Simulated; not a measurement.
Given:

GdPd:
```xyz
4
Lattice="1.8908 -5.3255 0.0000 1.8908 5.3255 0.0000 0.0000 0.0000 4.5372" Properties=species:S:1:pos:R:3 pbc="T T T"
Gd     1.8908    -3.8596     1.1343
Gd     1.8908     3.8596     3.4029
Pd     1.8908    -0.9110     1.1343
Pd     1.8908     0.9110     3.4029
```
Starting moments (μB, in the order of the atoms Gd Gd Pd Pd): 7.4 7.4 0.0 0.0.

This is the r²SCAN-relaxed structure.

Question: All from plane-wave PAW r²SCAN, unless another level is named. Predict the formation energy from the elements (no fitted shifts).

Answer: -0.85 eV/atom.

Question: Predict the density of states at the Fermi level.

Answer: 0.66 states/eV per atom (mean over ±0.08 eV).

Space group Cmcm. The workflow started from an entry of the Crystallography Open Database (COD). Whether it is the stable phase at ambient conditions was not checked. The r²SCAN relaxation kept the symmetry of its start; its stability against distortions is not shown here. Magnetic state: ferromagnetic, the only order run, not a proven ground state. The 4f shell is in the valence, and the state reached may lie above the lowest one. Other orbital occupations within this spin state were not tried. No Hubbard U is applied. The references are the lowest solids computed at this level, not always the standard phases. Scalar-relativistic: spin–orbit coupling is off unless named, which matters more the heavier the elements.

Potentials: the later of the program's two PAW sets.
